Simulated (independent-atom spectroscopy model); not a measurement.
Calculated thin-foil intensities (RBEB ionisation, xraylib yields and rates) for an ideal detector. Only a fixed set of main lines is modelled (Kα, Kβ; from Sc Lℓ, Lη, Lα, Lβ1-4,6,15, Lγ1-3; from Gd Mα and Mβ, which are rough), and Siegbahn partners within 80 eV are merged at their weighted mean. Lines under 0.5 % are left out. Conditions: 60 keV beam, spectrum up to 10 keV.

Question: Every element of the compound shows at least one peak. Which elements are present, and in what ratio?

```
energy (keV)  relative intensity
       1.291                14.6
       1.328                 5.5
       2.377                0.80
       2.696                21.5
       2.834                 7.8
       2.905                 3.7
       2.906                 1.8
       3.001                 1.4
       3.112                 1.1
       3.144                0.53
       3.286               100.0
       3.487                38.9
       3.559                10.0
       3.608                0.74
       3.714                11.0
       3.922                 4.4
       4.160                 1.9
       5.743                0.69
       6.491                16.4
       7.204                 1.3
       7.248                 7.0
       7.370                 1.9
       7.636                 2.8
       8.426                 1.2
       8.737                0.78
```

In this model the signal per atom, relative to the largest, is 0.762 for the peak at 6.491, 1.00 for the peak at 2.696, 0.929 for the peak at 3.286.

Answer: DyIn₅Rh. Assignments: 1.291 Dy Mα1,2, 1.328 Dy Mβ, 2.377 Rh Lℓ, 2.696 Rh Lα1,2, 2.834 Rh Lβ1, 2.905 In Lℓ, 2.906 Rh Lβ3,4, 3.001 Rh Lβ2,15, 3.112 In Lη, 3.144 Rh Lγ1, 3.286 In Lα1,2, 3.487 In Lβ1, 3.559 In Lβ3,4, 3.608 In Lβ6, 3.714 In Lβ2,15, 3.922 In Lγ1, 4.160 In Lγ2,3, 5.743 Dy Lℓ, 6.491 Dy Lα1,2, 7.204 Dy Lβ4, 7.248 Dy Lβ1, 7.370 Dy Lβ3, 7.636 Dy Lβ2,15, 8.426 Dy Lγ1, 8.737 Dy Lγ2,3. Intensity over signal per atom gives Dy 16.4/0.762 ≈ 22, Rh 21.5/1.00 ≈ 22, In 100.0/0.929 ≈ 110, in the ratio 1 : 1 : 5.
